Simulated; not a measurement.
AlN:
```yaml
crystal:
  lattice:
    - [0.00000, 2.02226, 2.02226]
    - [2.02226, 0.00000, 2.02226]
    - [2.02226, 2.02226, 0.00000]
  atoms:
    - { symbol: Al, position: [0.00000, 0.00000, 0.00000] }
    - { symbol: N, position: [0.50000, 0.50000, 0.50000] }
```

Relaxed with PBEsol. Special points in fractions of this cell's reciprocal vectors: Γ (0.000, 0.000, 0.000); X (0.500, 0.000, 0.500); U (0.625, 0.250, 0.625); K (0.375, 0.375, 0.750); L (0.500, 0.500, 0.500); W (0.500, 0.250, 0.750).

**Question.** List the band energies nearest the valence-band maximum at these points for PBEsol (plane waves, PAW).

**Answer.** In eV from the valence-band maximum; about four levels below and three above (degenerate sets whole), none deeper than 8.9 eV; … stands for higher levels left out; points with the same levels are listed once.

```
k              below             above
-  -----------------  ----------------
Γ     0.00 0.00 0.00            5.64 …
X  -7.43 -2.82 -2.82   4.55 5.13 13.97
U  -6.57 -5.50 -2.31   5.77 9.16 12.70
L  -8.35 -1.09 -1.09  6.04 10.90 10.90
W  -5.75 -5.75 -3.94  8.05 10.59 10.59
```

Space group Fm-3m (rock salt). This is a known high-pressure phase of the composition, computed here at zero pressure and temperature. The cell was relaxed with PBEsol under the symmetry of its start; phonons on a q-mesh show no instability. The volume moved by -16 % from the start of the relaxation.

Potentials: the earlier of the program's two PAW sets. The files were generated under PBE; for other functionals the program regenerates the frozen cores, and for LDA and PBEsol the local potential too.
